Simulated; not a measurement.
# VHg₂, settings compared

The input file (plane waves):

```yaml
crystal:
  lattice:
    - [-5.16848, 0.0, 0.0]
    - [0.0, 0.0, 5.307513]
    - [0.0, 4.679659, 2.653756]
  atoms:
    - { symbol: Hg, position: [0.5, 0.83, 0.34] }
    - { symbol: Hg, position: [0.5, 0.17, 0.66] }
    - { symbol: Hg, position: [0.0, 0.39, 0.34] }
    - { symbol: Hg, position: [0.0, 0.73, 0.66] }
    - { symbol: V, position: [0.0, 0.06, 0.0] }
    - { symbol: V, position: [0.5, 0.5, 0.0] }
  symmetry: { tolerance: 0.0003 }
kpoints:
  mp_grid: { grid: [4, 4, 4], shift: [0, 0, 0] }
magnetization:
  spin_polarized: false
scf:
  occupations: { method: fermi_dirac }
hamiltonian:
  pseudopotentials: { kind: paw }
  xc: r2scan
basis:
  ecutwfc: 500
output:
  forces: true
  stress: true
  eigenvalues: true
```

The command:

```bash
dft run input.yaml --threads 1 --pin off --max-ram 2560MiB --backend cpu --events-out ev --progress --plain --runs-dir out
```

Origin of the cell: a known structure type with other elements, at an estimated volume, so it need not be a known compound.

The smearing width isn't typed, so it takes its default of 0.1 eV.

Output of this run (shortened):

```
Pseudopotentials: kind: paw
Pseudopotential: Hg, paw, valence charge 20, recommended cutoff 500 eV (meta_gga), Hg.paw
Pseudopotential: V, paw, valence charge 13, recommended cutoff 500 eV (meta_gga), V.paw
Functional definition: r2SCAN
  exchange = r2scan_x(k0 = k0, k1 = k1, a1 = a1)
  correlation = r2scan_c
Crystal: 6 atoms, lattice volume = 128.371 Å³
Basis set: ecut = 500 eV, 3279 PW (Γ), exchange–correlation on 160×160×160 points (64 copies of the dense FFT grid, shifted against one another)
Bands: 64, of which v1, the nominal top of the filled ones, is band 53 counted from 1 (52 counted from 0)
Symmetry: 8 space group operations
Space group: Cmcm (ITA 63), of the structure as read, at distance tolerance 1.5e-3 Å
[… 7 lines left out …]
Initial density: superposition of atomic densities (neutral atoms: chi_scale 0, normalization atom), corrected by the library's trained network
Functional: x = r2scan, c = r2scan; τ floored in thin density (d = 2e-4 eV/Å³)
SCF iter   1: F=—  HF=-61140.825595 eV  Δρ=1.91e-2  dr2=5.87e-1  dr2_τ=4.49e-2
SCF iter   2: F=—  HF=-61140.874980 eV  Δρ=1.61e-2  dr2=3.08e-1  dr2_τ=2.49e-2
SCF iter   3: F=—  HF=-61140.851786 eV  Δρ=6.36e-3  dr2=2.30e-2  dr2_τ=2.00e-3
SCF iter   4: F=—  HF=-61140.865525 eV  Δρ=2.53e-3  dr2=3.85e-3  dr2_τ=2.45e-4
SCF iter   5: F=—  HF=-61140.867832 eV  Δρ=6.92e-4  dr2=4.20e-4  dr2_τ=4.79e-5
SCF iter   6: F=—  HF=-61140.868126 eV  Δρ=3.27e-4  dr2=1.40e-4  dr2_τ=5.11e-6
SCF iter   7: F=—  HF=-61140.868184 eV  Δρ=1.02e-4  dr2=1.73e-5  dr2_τ=5.53e-7
SCF iter   8: F=—  HF=-61140.868166 eV  Δρ=6.36e-5  dr2=6.28e-6  dr2_τ=1.91e-7
SCF iter   9: F=—  HF=-61140.868166 eV  Δρ=2.50e-5  dr2=6.11e-7  dr2_τ=3.02e-8
SCF iter  10: F=—  HF=-61140.868167 eV  Δρ=1.85e-5  dr2=3.42e-7  dr2_τ=1.52e-8
SCF iter  11: F=-61140.868167 eV  HF=-61140.868167 eV  Δρ=7.97e-6  dr2=4.03e-8  dr2_τ=3.00e-9
SCF 1 converged in 11 iterations: F = -61140.868167 eV  dr2 = 4.03e-8
SCF converged after 11 iterations
Free energy (F): -61140.868167 eV
Harris-Foulkes:  -61140.868167 eV  (|F-HF|=4.00e-9)
Internal energy: -61140.509318 eV  (E = F + TS)
E sigma→0 (E₀):  -61140.688742 eV
Entropy (-TS):   -0.358849 eV (-59.808 meV/atom)
Fermi energy:    14.682613 eV
--- Per-component energies (eV) ---
  E_band       = -2060.058029
  E_kinetic    = 3073.118459
  E_local      = -12260.540724  (includes V_loc(G=0)·N_el)
  E_nonlocal   = 207.132625
  E_hartree    = 5292.095729
  E_xc         = -1080.247787
  E_vxc        = -1519.844520  (∫ρ·V_xc dr)
  E_paw        = -42126.845117  (= ΣΔE_a)
  E_vpaw       = -2248.993468  (= ΣTr[D̂ρ^β])
  E_aug_tail   = 0.001953  (compensation charges beyond the density's cutoff)
  E_vtau       = 104.877055  (kinetic-family band-sum trace: ∫τ·v_τ [+ j·A + Jᵃ·Aᵃ] dr)
  E_ewald      = -14244.097183
  E_core_change = -1.127273  (= ΣΔE_core)
  E_smearing   = -0.358849  (= −TS)
  Σ components = -61140.868167   (vs F -61140.868167, Δ=0.00e0)
--- Forces (eV/Å), atoms counted from 1 ---
  atom   1  Hg     0.000000    -0.432624     0.107329
  atom   2  Hg     0.000000     0.432624     0.107329
  atom   3  Hg     0.000000    -0.432624    -0.107329
  atom   4  Hg     0.000000     0.432624    -0.107329
  atom   5  V      0.000000     0.000000     0.515944
  atom   6  V      0.000000    -0.000000    -0.515944
  max |Σ_I F_I| component: 5.55e-17 eV/Å
--- Stress (GPa, compression-positive) ---
      -10.214358       0.000000       0.000000
        0.000000      -7.323198      -0.000000
        0.000000      -0.000000     -10.234172
  P = ⅓ Tr σ = -9.2572 GPa (-92.572 kbar)
```

The same input was run again with these changes:

1. `scf.eigensolver.kind` default → davidson; `basis.precision` default → f64
2. `crystal.symmetry` { tolerance: 0.0003 } → { detect: false }
3. `crystal.symmetry` { tolerance: 0.0003 } → { detect: false }; `accuracy` default → low
4. `hamiltonian.xc` r2scan → lda+u; `scf.max_iter` default → 50

```csv
run,end,SCF iterations,P (GPa),max force component (eV/Å),moment (μB),ΔE(σ→0) (meV/atom)
base,converged,11,-9.26,0.516,–,0
1,converged,11,-9.26,0.516,–,0.00
2,converged,14,-9.26,0.516,–,0.00
3,converged,14,-9.26,0.516,–,0.00
4,input refused,0,–,–,–,–
```

Energies are compared only where functional, datasets, charge and starting cell are the same.

Caveats of the base run: no spin polarisation, so a magnetic state may lie lower; no spin-orbit coupling, though heavy elements are present; the k mesh is coarse if the cell is a metal.

The base run took 14 s on 1 thread of Intel(R) Xeon(R) 6975P-C (Granite Rapids) (shared host), peak memory 0.88 GiB, from the program's own first density.
